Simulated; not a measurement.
Relaxed-ion elastic tensor of CsCl (rock salt, space group No. 225) in GPa (Voigt order), plane-wave PAW PBEsol; density 3.41 g/cm³, 41.03 Å³ per atom.

|  | 1 | 2 | 3 | 4 | 5 | 6 |
|---|---|---|---|---|---|---|
| 1 | 33.8 | 5.2 | 5.2 | 0.0 | 0.0 | 0.0 |
| 2 | 5.2 | 33.8 | 5.2 | 0.0 | 0.0 | 0.0 |
| 3 | 5.2 | 5.2 | 33.8 | 0.0 | 0.0 | 0.0 |
| 4 | 0.0 | 0.0 | 0.0 | 3.7 | 0.0 | 0.0 |
| 5 | 0.0 | 0.0 | 0.0 | 0.0 | 3.7 | 0.0 |
| 6 | 0.0 | 0.0 | 0.0 | 0.0 | 0.0 | 3.7 |

Is the crystal mechanically stable?

Yes: the smallest eigenvalue of C is 3.7 GPa.

Work out the Voigt, Reuss and Hill averages.

K_V = 14.7, K_R = 14.7, K_H = 14.7; G_V = 8.0, G_R = 5.3, G_H = 6.6 GPa.

Give Young's modulus, Poisson's ratio, Pugh's ratio and the universal anisotropy index.

E = 9KG/(3K + G) = 17.3 GPa; ν = 0.30; K/G = 2.21 (ductile by the Pugh limit of 1.75); A_U = 5G_V/G_R + K_V/K_R − 6 = 2.51.

Estimate the sound speeds and the Debye temperature.

v_l = √((K + 4G/3)/ρ) = 2630 m/s, v_t = √(G/ρ) = 1400 m/s, mean 1560 m/s; Θ = (h/k)(3n/4πV)^(1/3) v_m = 135 K.

Give the Zener ratio and Young's modulus along [100], [110] and [111].

A = 2C44/(C11 − C12) = 0.26; 1/E = S11 − 2(S11 − S12 − S44/2)Γ with Γ = 0, 1/4, 1/3 gives 32.4, 12.5, 10.3 GPa.

Solve the Christoffel equation for the three sound speeds along [100], [110], [111].

Eigenvalues of C_ijkl n_j n_l equal ρv². In km/s, slowest first: [100] 1.05, 1.05, 3.15; [110] 1.05, 2.05, 2.61; [111] 1.78, 1.78, 2.40.

Space group Fm-3m (rock salt). The workflow started from a Materials Project entry (that database holds measured and hypothetical structures alike); the Crystallography Open Database files this formula in space group No. 225, but the cells were not matched. It is not the phase usual at ambient conditions (space group No. 221). The cell was relaxed with PBEsol under the symmetry of its start; whether a distortion lowers the energy is not shown. Scalar-relativistic: spin–orbit coupling is off unless named, which matters more the heavier the elements.

Potentials: the earlier of the program's two PAW sets. The files were generated under PBE; for other functionals the program regenerates the frozen cores, and for LDA and PBEsol the local potential too.
